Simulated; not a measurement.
# AcGa (NaTl-type structure)

The computed numbers are results of PBEsol, scalar-relativistic (no spin polarisation) in a plane-wave PAW code at 600 eV, 8×8×8 k-mesh, Gaussian smearing of 0.05 eV; PAW files: the program's generated set soft_2.

```
Ac Ga
1.0
     0.00000    3.85498    3.85498
     3.85498    0.00000    3.85498
     3.85498    3.85498    0.00000
Ac Ga
2 2
Direct
  0.75000 0.75000 0.75000
  0.50000 0.50000 0.50000
  0.00000 0.00000 0.00000
  0.25000 0.25000 0.25000
```

The start was a prototype's sites filled with these elements, not a measured cell.

The cell above was scaled in volume, its shape and atoms being fixed by the lattice's symmetry. Energies are counted from the cell above.

```
V (Å³/atom)  ΔE (meV/atom)  P from the stress (GPa)
     27.498           7.01                     1.96
     28.071           1.74                     0.95
     28.644           0.00                     0.02
     29.217           1.45                    -0.82
     29.790           5.78                    -1.57
```

**Question.** Do the energies and the pressures agree? Compare −ΔE/ΔV between neighbouring points (1 meV/Å³ = 0.1602 GPa) with the mean of their pressures.

**Answer.** 
```tsv
interval (Å³/atom)	−ΔE/ΔV (GPa)	mean P (GPa)
27.50 to 28.07	1.5	1.5
28.07 to 28.64	0.5	0.5
28.64 to 29.22	-0.4	-0.4
29.22 to 29.79	-1.2	-1.2
```
They differ by 0.02 GPa at most.

**Question.** What do the two routes give for V0, B0 and B0′?

**Answer.** A third-order Birch–Murnaghan fit of the energies: V0 = 28.66 Å³/atom, B0 = 44 GPa, B0′ = 4.2. A polynomial of P in ln V, with B = −dP/d ln V at P = 0: V0 = 28.66 Å³/atom, B0 = 44 GPa, B0′ = 4.0.

B0·V0 = 44.4 GPa × 28.66 Å³ = 7.95 eV/atom sets the scale: near the minimum ΔE ≈ ½ B0 V0 x², with x = V/V0 − 1, and a pressure of 0.4 GPa squeezes the volume by about 1 %. At the ends of the curve: x = −4.1 % predicts 6.5 meV/atom and the run gives 7.0; x = +3.9 % predicts 6.2 meV/atom and the run gives 5.8. The curve is steeper than the parabola on the compressed side and flatter on the expanded side: the bulk modulus rises with pressure.

No spin–orbit coupling, a notable omission for heavy elements. The run is a metal.

Time and hardware: 5 of the runs behind this (PBEsol single point; inputs of 4 atoms) needed 4.1 to 21 s of wall time each (median 4.2 s), on 4 threads (processor not recorded). The program was a development build.
